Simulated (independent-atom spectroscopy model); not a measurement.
# Angle-resolved photoemission from 3.6 nm MoSe₂ on SiC

Calculated: angle-resolved photoelectron peak ratio of a uniform film on a substrate, with effective attenuation lengths from TPP-2M inelastic mean free paths (nominal band gaps) corrected for elastic scattering by the single-scattering albedo, Dirac-Hartree-Slater cross sections, magic-angle geometry in the dipole approximation. Angles are from the surface normal. Film MoSe₂ (6.66 g/cm³) on SiC (3.21 g/cm³), photon energy 1253.6 eV, peaks Mo 3d5/2 (film) and C 1s (substrate).

Attenuation lengths: 1.58 nm for the film peak in the film, 1.50 nm for the substrate peak in the film and 1.93 nm in the substrate.

The ratio is R = R∞·[1 − exp(−d/(L_f cos θ))]/exp(−d/(L_s cos θ)), with L_f and L_s the first two lengths and R∞ = 1.533 the ratio of the bulk signals, which holds the third.

```csv
emission angle (°),film/substrate ratio
0,15.1
10,15.7
20,17.9
30,22.6
40,33.2
45,43.6
50,61.8
55,97.9
```
